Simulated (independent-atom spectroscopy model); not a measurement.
# Ba₂NiTeO₆: electron backscattering and penetration

Material: Ba₂NiTeO₆, density 6.394 g/cm³ (from a DFT-relaxed cell). Monte Carlo simulation with 6000 electron tracks, free-atom Dirac elastic cross sections and the Joy-Luo stopping power; no straggling, secondaries or channelling.

Input settings:

```yaml
task: "sem"
elements: ["Ba", "Ni", "Te", "O"]
counts: [2, 1, 1, 6]
density: 6.394   # g/cm^3
beam_energy: [10, 15, 20]   # keV
tilt: 60   # deg
```

Beam tilt 60° from the normal.

```csv
beam (keV),backscatter coefficient,mean exit energy / beam energy,depth holding 99 % of tracks (nm),median deposition depth (nm),radius holding 90 % of exits (nm)
10,0.53,0.78,430,110,260
15,0.54,0.79,820,220,500
20,0.54,0.79,1300,350,790
```

Run: 1.4 s of CPU time on 1 thread of Intel(R) Xeon(R) Processor @ 2.60GHz (shared host), peak memory 0.87 GiB.
